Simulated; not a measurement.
A scan (energy against volume; even scaling of the relaxed cell, symmetry kept) gave these values. Calculation: PBEsol (plane waves to 420 eV, PAW, scalar-relativistic).

- Bulk modulus B₀ (third-order Birch-Murnaghan fit) = 62.7 GPa
- Pressure derivative B₀′ (fit) = 5.1
- Equilibrium volume of the fit = 18.50 Å³/atom

Q: Of these crystals, all scanned alike, which one is it?
(A) Sn (diamond)
(B) hypothetical ZrSe₂ (fluorite)
(C) CsCl (CsCl type)
(D) CuCl (zinc blende)

A: D, CuCl (zinc blende). The others have, for the bulk modulus: Sn 41.4 GPa, ZrSe2 91.9 GPa, CsCl 18.5 GPa

All were relaxed with their symmetry unable to fall. CuCl is run without spin polarisation. The relaxation of CuCl began in R3m and ended in this group. ZrSe2 is run without spin polarisation. ZrSe2 was placed on the fluorite prototype; in this space group it isn't among the measured cells at hand, so it is a hypothetical phase, unless it forms under other conditions; the measured ambient cells at hand have space group No. 164.

(Under strain, the slope of the energy per volume gives the stress and its curvature an elastic modulus.)
